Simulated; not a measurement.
Au2S:
```cif
data_Au4S2
_chemical_formula_sum 'S2 Au4'
_space_group_name_H-M_alt 'P 1'
_space_group_IT_number 1
_cell_length_a 5.32803
_cell_length_b 5.32803
_cell_length_c 5.32803
_cell_angle_alpha 90.000
_cell_angle_beta 90.000
_cell_angle_gamma 90.000
loop_
_space_group_symop_operation_xyz
  'x, y, z'
loop_
_atom_site_label
_atom_site_type_symbol
_atom_site_fract_x
_atom_site_fract_y
_atom_site_fract_z
_atom_site_occupancy
S1 S 0.00000 0.00000 0.00000 1
S2 S 0.50000 0.50000 0.50000 1
Au1 Au 0.25000 0.25000 0.75000 1
Au2 Au 0.25000 0.75000 0.25000 1
Au3 Au 0.75000 0.75000 0.75000 1
Au4 Au 0.75000 0.25000 0.25000 1
```

Relaxed with PBE.

Q: Which orbitals make up the states near the band edges in plane-wave PAW PBE?

A: Top 1 eV of the valence band: Au 5d 51 %, S 3p 25 %, Au 6s 23 %. Bottom 1 eV of the conduction band: Au 6s 34 %, S 3s 14 %, Au 5d 12 %, S 3p 10 %, outside the projected shells 29 %. Projections are on Löwdin-orthogonalised atomic valence shells; empty p or d shells of many metals are not among them.

Q: Tabulate the density of states.

A: States/eV per cell of 6 atoms, in 0.25 eV bins, energy from the valence-band maximum.

```csv
E (eV),total,Au 5d,S 3p,Au 6s
-7.85,0.00,0.00,0.00,0.00
-7.60,0.00,0.00,0.00,0.00
-7.35,0.00,0.00,0.00,0.00
-7.10,0.00,0.00,0.00,0.00
-6.85,0.00,0.00,0.00,0.00
-6.60,0.00,0.00,0.00,0.00
-6.35,14.75,6.02,6.88,1.71
-6.10,2.28,0.95,1.07,0.22
-5.85,1.30,0.49,0.65,0.09
-5.60,2.24,0.81,1.17,0.13
-5.35,2.71,0.94,1.46,0.12
-5.10,0.98,0.35,0.54,0.03
-4.85,3.12,1.22,1.69,0.05
-4.60,2.17,0.86,1.18,0.03
-4.35,6.34,3.08,3.13,0.02
-4.10,7.68,3.69,3.86,0.02
-3.85,3.25,1.53,1.66,0.01
-3.60,1.05,0.52,0.51,0.02
-3.35,0.58,0.34,0.05,0.19
-3.10,12.14,11.04,0.08,0.90
-2.85,15.26,13.30,0.43,1.33
-2.60,13.62,12.24,0.72,0.48
-2.35,22.66,21.39,0.41,0.66
-2.10,26.04,25.25,0.27,0.38
-1.85,21.76,20.27,0.79,0.53
-1.60,11.87,10.00,0.99,0.73
-1.35,5.61,3.59,1.38,0.52
-1.10,3.28,1.80,1.08,0.30
-0.85,9.36,4.83,3.18,1.12
-0.60,9.12,4.65,1.75,2.62
-0.35,6.84,3.33,1.35,2.10
-0.10,1.99,0.95,0.36,0.67
0.15,0.00,0.00,0.00,0.00
0.40,0.00,0.00,0.00,0.00
0.65,0.00,0.00,0.00,0.00
0.90,0.00,0.00,0.00,0.00
1.15,0.00,0.00,0.00,0.00
1.40,0.00,0.00,0.00,0.00
1.65,0.00,0.00,0.00,0.00
1.90,0.00,0.00,0.00,0.00
2.15,0.11,0.03,0.01,0.03
2.40,0.75,0.11,0.06,0.26
2.65,2.00,0.22,0.18,0.71
2.90,2.91,0.35,0.36,0.95
3.15,3.17,0.42,0.52,0.93
3.40,2.77,0.27,0.46,0.64
3.65,3.65,0.30,0.62,0.77
3.90,3.49,0.14,0.34,0.40
4.15,5.80,0.20,0.87,1.15
4.40,5.26,0.29,1.09,1.38
4.65,3.08,0.22,0.79,0.97
4.90,4.12,0.31,1.06,1.26
5.15,5.39,0.43,1.29,1.38
5.40,4.05,0.29,0.81,0.89
5.65,1.62,0.11,0.31,0.36
5.90,1.06,0.03,0.11,0.16
6.15,1.25,0.02,0.07,0.12
6.40,1.38,0.02,0.07,0.12
6.65,1.53,0.03,0.07,0.13
```

Space group Pn-3m. The first step of the workflow began from a Materials Project structure, measured or hypothetical; the Crystallography Open Database files this formula in space group No. 224, but the cells were not matched. Whether it is the stable phase at ambient conditions was not checked. The cell was relaxed with PBE under the symmetry of its start; its stability against distortions is not shown here. Spin–orbit coupling is left out wherever it is not named.

Potentials: the later of the program's two PAW sets.
